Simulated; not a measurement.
## Relaxation of AcSb (CrB-type structure), step by step

Level of theory: DFT, PBEsol, scalar-relativistic, no spin polarisation; plane waves to 600 eV with PAW datasets, Γ-centred 4×4×4 mesh, 0.05 eV Gaussian smearing. The datasets are the program's generated set soft_2.

This is a trial structure made by placing the elements on a prototype's sites, so it needn't be the stable form.

```yaml
crystal:
  lattice:
    - [2.467224913, -6.5197300602, 0.0]
    - [2.467224913, 6.5197300602, 0.0]
    - [0.0, 0.0, 4.8622108855]
  atoms:
    - { symbol: Ac, position: [0.85475, 0.14525, 0.25] }
    - { symbol: Ac, position: [0.14525, 0.85475, 0.75] }
    - { symbol: Sb, position: [0.564, 0.436, 0.25] }
    - { symbol: Sb, position: [0.436, 0.564, 0.75] }
basis:
  ecutwfc: 600
  ecutrho_ratio: 5
kpoints:
  mp_grid: { grid: [4, 4, 4] }
hamiltonian:
  xc: pbesol
scf:
  occupations: { method: gaussian, width: 0.05 }
output:
  forces: true
  stress: true
  eigenvalues: true
relax:
  f_tol: 0.04
  max_steps: 40
  cell: { stress_tol: 0.4, fix: [volume] }
```

Launched as:
```sh
dft run input.yaml --threads 4 --pin off --max-ram 4096MiB --backend cpu --events-out ev --progress --plain --runs-dir out
```

Positions (Å) and forces (eV/Å) at the first step:

```xyz
4
Lattice="2.467 -6.520 0.000 2.467 6.520 0.000 0.000 0.000 4.862" Properties=species:S:1:pos:R:3:forces:R:3 pbc="T T T"
Ac    2.467   -4.626    1.216    0.000   -0.368    0.000
Ac    2.467    4.626    3.647    0.000    0.368    0.000
Sb    2.467   -0.835    1.216    0.000   -1.628    0.000
Sb    2.467    0.835    3.647    0.000    1.628    0.000
```

Q: Where does the relaxation end?

A: After 5 further evaluations the energy is 372.8 meV/atom lower and the largest force component 0.030 eV/Å; space group Cmcm. The volume was held, and the pressure there is -4.4 GPa, so this isn't the equilibrium cell.
```xyz
4
Lattice="2.282 -6.594 0.000 2.282 6.594 0.000 0.000 0.000 5.198" Properties=species:S:1:pos:R:3 pbc="T T T"
Ac    2.282   -4.945    1.299
Ac    2.282    4.945    3.898
Sb    2.282   -1.539    1.299
Sb    2.282    1.539    3.898
```

The course:

```
step  E − E(end) (meV/atom)  largest force component (eV/Å)  P (GPa)  a (Å)  b (Å)  c (Å)  accepted
   1                 372.81                           1.628    -4.60  6.971  6.971  4.862       yes
   2                 186.49                           1.200    -5.37  6.867  6.867  5.004       yes
   3                  72.09                           0.704    -5.24  6.850  6.850  5.084       yes
   4                   8.79                           0.223    -4.77  6.900  6.900  5.140       yes
   5                   0.02                           0.030    -4.43  6.977  6.977  5.198       yes
   6                   0.00                           0.030    -4.43  6.977  6.977  5.198       yes
```

Late in the path the plane-wave basis is renewed for the changed cell, which shifts energy and pressure at the same geometry (Pulay error), so rows before the renewal hold an offset.

Step 3 in full:

```xyz
4
Lattice="2.397 -6.417 0.000 2.397 6.417 0.000 0.000 0.000 5.084" Properties=species:S:1:pos:R:3:forces:R:3 pbc="T T T"
Ac    2.397   -4.699    1.271    0.000   -0.215    0.000
Ac    2.397    4.699    3.813    0.000    0.215    0.000
Sb    2.397   -1.207    1.271    0.000   -0.704    0.000
Sb    2.397    1.207    3.813    0.000    0.704    0.000
```

Run time: 39 s on 4 threads of Intel(R) Xeon(R) Platinum 8259CL CPU @ 2.50GHz (Skylake/Cascade Lake) (shared host), peak memory 1.1 GiB.

These numbers lack spin–orbit coupling. Spin–orbit coupling shifts the heavy anion's p levels by more than this gap and may close it. The k-mesh is coarse, so small energy differences aren't converged.
